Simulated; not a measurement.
Crystals of one structure type (zinc blende) and one family of elements, relaxed and computed with an electronic-structure code at the r²SCAN level (PAW).

```json
[
 {"crystal": "CdTe", "K_Hill (GPa)": "40.3", "G_Hill (GPa)": "14.1"},
 {"crystal": "CdSe", "K_Hill (GPa)": "51.6", "G_Hill (GPa)": "15.3"},
 {"crystal": "CdS", "K_Hill (GPa)": "60.5", "G_Hill (GPa)": "17.1"},
 {"crystal": "ZnSe", "K_Hill (GPa)": "65.3", "G_Hill (GPa)": "?"},
 {"crystal": "ZnS", "K_Hill (GPa)": "78.6", "G_Hill (GPa)": "35.8"}
]
```

Problem. Fit a straight line to ln G against ln K and predict the withheld value.

Solution. Least squares on the 4 shown rows: ln G = 1.37 × ln K + (-2.569), with a scatter of 16 %. For ZnSe this gives 23.5. The run itself gave 30.1, outside the scatter: the line misses something about this case.

All cells were relaxed under the symmetry of their starts (and spin orders); stability against distortions was not tested throughout. Spin–orbit coupling is left out wherever it is not named.

Potentials: the later of the program's two PAW sets.
